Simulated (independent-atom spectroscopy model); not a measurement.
## Electron backscattering and penetration of Zr₃Ni₂₀B₆

Material: Zr₃Ni₂₀B₆, density 8.226 g/cm³ (from a DFT-relaxed cell). Monte Carlo simulation with 6000 electron tracks, free-atom Dirac elastic cross sections and the Joy-Luo stopping power; no straggling, secondaries or channelling.

Beam tilt 60° from the normal.

| beam (keV) | backscatter coefficient | mean exit energy / beam energy | depth holding 99 % of tracks (nm) | median deposition depth (nm) | radius holding 90 % of exits (nm) |
| --- | --- | --- | --- | --- | --- |
| 2 | 0.46 | 0.71 | 26 | 5.9 | 17 |
| 10 | 0.50 | 0.77 | 300 | 80 | 190 |
| 15 | 0.50 | 0.78 | 590 | 160 | 370 |

Run: 0.50 s of CPU time on 1 thread of Intel(R) Xeon(R) Processor @ 2.60GHz (shared host), peak memory 0.87 GiB.
